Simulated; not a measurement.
HfSi: reading a single point

```
Hf Si
1.0
     0.00000    2.52967    2.52967
     2.52967    0.00000    2.52967
     2.52967    2.52967    0.00000
Hf Si
1 1
Direct
  0.50000 0.50000 0.50000
  0.00000 0.00000 0.00000
```

Level: r2SCAN, no spin polarisation; 500 eV; 11×11×11 Γ-centred mesh; fermi-dirac occupations (width 0.1 eV); the program, fixed geometry.

Charges: Bader charges in e: Hf +1.33, Si -1.33. In the mean Hf gives up most and Si takes most.
Stress: The pressure is 26.7 GPa (compression positive), so with the atoms held at these fractions the cell would first expand.
Formation energy: -0.39 eV an atom against the elements' usual phases (free molecules for gases, crystals otherwise, with no correction for O₂ or N₂), so it is bound against them; other compounds may still compete. Relaxing would lower it.
Forces: The forces vanish by the symmetry of the sites.
Electronic structure: It is a metal, with about 0.26 states/eV a cell as the mean within 0.25 eV of the Fermi level, mostly Hf d (55 %) and Si p (41 %).

Origin: a known structure type with other elements, at an estimated volume, so it need not be a known compound. Caveats: atoms or cell far from equilibrium.

Timing: the run behind this (2 atoms in its input) took 23 s of wall time on one thread (processor not recorded). The program was a development build.
